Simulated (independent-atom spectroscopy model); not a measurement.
**X-ray reflectivity of ZrO₂ / GaN**

Calculated: specular X-ray reflectivity by Parratt recursion with Névot-Croce roughness and Henke factors; no beam divergence or background; θ is the grazing angle of incidence, not 2θ. Photon energy 8047.8 eV; layers from the top.

| layer | density (g/cm³) | thickness (nm) | roughness of its top (nm) |
| --- | --- | --- | --- |
| ZrO₂ | 5.17 | 20 | 0.7 |
| GaN | 6.15 | substrate | 0.16 |

| θ (°) | log₁₀ R |
| --- | --- |
| 0.1 | -0.01 |
| 0.15 | -0.02 |
| 0.2 | -0.03 |
| 0.25 | -0.05 |
| 0.3 | -0.10 |
| 0.35 | -0.86 |
| 0.4 | -1.17 |
| 0.45 | -1.82 |
| 0.5 | -1.84 |
| 0.55 | -1.98 |
| 0.6 | -2.40 |
| 0.65 | -2.65 |
| 0.7 | -2.58 |
| 0.75 | -2.72 |
| 0.8 | -3.11 |
| 0.85 | -3.31 |
| 0.9 | -3.19 |
| 0.95 | -3.28 |
| 1 | -3.65 |
| 1.05 | -3.93 |
| 1.1 | -3.75 |
| 1.15 | -3.77 |
| 1.2 | -4.10 |
| 1.25 | -4.54 |
| 1.3 | -4.32 |
| 1.35 | -4.22 |
| 1.4 | -4.47 |
| 1.45 | -5.09 |
| 1.5 | -4.96 |
| 1.55 | -4.68 |
| 1.6 | -4.82 |
| 1.65 | -5.45 |
| 1.7 | -5.77 |
| 1.75 | -5.19 |
| 1.8 | -5.16 |
| 1.85 | -5.64 |
| 1.9 | -7.17 |
| 1.95 | -5.75 |
| 2 | -5.53 |
| 2.05 | -5.80 |

The reflectivity stays below one half from 0.35° on. Away from its ends the grid shows 7 minima deeper than 0.02 in log₁₀ R, and log₁₀ R is -5.8 at 2.05°.
